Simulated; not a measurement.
Sn:
```
CELL_PARAMETERS angstrom
      6.63121     0.00000     0.00000
      0.00000     6.63121     0.00000
      0.00000     0.00000    27.00000
ATOMIC_POSITIONS crystal
  Sn 0.79328 0.50000 0.50947
  Sn 0.20672 0.50000 0.50947
  Sn 0.50000 0.79328 0.49053
  Sn 0.50000 0.20672 0.49053
```
Free-standing layer in the xy plane with vacuum along z and no interaction between images.

Relaxed with r²SCAN+D4.

Task: Tabulate the total density of states from plane-wave PAW r²SCAN+D4.

Result: States/eV per cell of 4 atoms, means over 0.25 eV bins, energy of the bin centre from the Fermi level.

```
E (eV)  total
------  -----
-7.90    1.89
-7.65    1.51
-7.40    1.32
-7.15    1.22
-6.90    0.96
-6.65    1.02
-6.40    1.30
-6.15    1.77
-5.90    0.50
-5.65    1.00
-5.40    1.13
-5.15    0.83
-4.90    0.74
-4.65    0.64
-4.40    0.57
-4.15    0.51
-3.90    0.53
-3.65    0.86
-3.40    0.85
-3.15    0.88
-2.90    0.96
-2.65    1.80
-2.40    2.83
-2.15    1.12
-1.90    4.73
-1.65    5.44
-1.40    3.97
-1.15    2.08
-0.90    0.01
-0.65    0.55
-0.40    4.29
-0.15    2.91
0.10     2.23
0.35     2.58
0.60     2.42
0.85     2.52
1.10     2.02
1.35     3.47
1.60     0.93
1.85     0.67
2.10     4.00
2.35     4.23
2.60     4.05
2.85     3.12
3.10     1.25
3.35     2.01
3.60     2.96
3.85     1.76
4.10     4.27
4.35     3.47
```

Space group P-4m2. The layer was typed in or built on a layer type; whether it exists free-standing was not checked. The r²SCAN+D4 relaxation kept the symmetry of its start; its stability against distortions is not shown here. The pairwise dispersion correction was not fitted to metals. Scalar-relativistic: spin–orbit coupling is off unless named, which matters more the heavier the elements.

Potentials: the later of the program's two PAW sets.
